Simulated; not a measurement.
KNbO₃:
```xyz
5
Lattice="3.9926 0.0000 0.0000 0.0000 3.9926 0.0000 0.0000 0.0000 4.2230" Properties=species:S:1:pos:R:3 pbc="T T T"
Nb     1.9963     1.9963     2.0734
O      1.9963     1.9963     0.2397
K      0.0000     0.0000     0.0363
O      1.9963     0.0000     2.2924
O      0.0000     1.9963     2.2924
```

Relaxed with PBE.

**Question.** Give the Bader charges and basin volumes of the independent atoms, DFT-PBE with PAW potentials.

**Answer.** 

```json
[
 {"atom": "Nb1", "Bader charge (e)": "+2.71", "Bader volume (Å³)": "9.7"},
 {"atom": "O2", "Bader charge (e)": "-1.14", "Bader volume (Å³)": "13.9"},
 {"atom": "K3", "Bader charge (e)": "+0.83", "Bader volume (Å³)": "16.4"},
 {"atom": "O4", "Bader charge (e)": "-1.20", "Bader volume (Å³)": "13.7"}
]
```

Space group P4mm. This is a known high-temperature phase of the composition, computed here at zero pressure and temperature. Symmetry was held in the PBE relaxation. At this level the phase is dynamically unstable (imaginary phonons). The run is not spin-polarised.

Potentials: the later of the program's two PAW sets.
